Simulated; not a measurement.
According to the unnamed program at the PBE level (PAW), ScCuS2 in the trigonal phase (P3m1; S on 1b, S on 1c, Cu on 1b, Sc on 1a) relaxes to a = 3.754 Å, c = 6.017 Å. Cu has 4 nearest neighbours from 2.28 Å (tetrahedral); Sc has 6 nearest neighbours from 2.55 Å (octahedral). Its formation energy from the elements is -1.30 eV/atom, with no fitted shifts.

It is gapped at this level: 0.88 eV (indirect). The valence maximum lies at Γ and the conduction minimum at L (3 equivalent valleys). Electrons at the band edge weigh 0.51, 0.60, 3.7 mₑ (principal values).

The bulk modulus is 84.5 GPa.

The workflow started from an entry of the Crystallography Open Database (COD). Whether it is the stable phase at ambient conditions was not checked. The cell was relaxed with PBE under the symmetry of its start; whether a distortion lowers the energy is not shown. No spin polarisation was allowed. The references are the lowest solids computed at this level, not always the standard phases.

Potentials: the later of the program's two PAW sets.
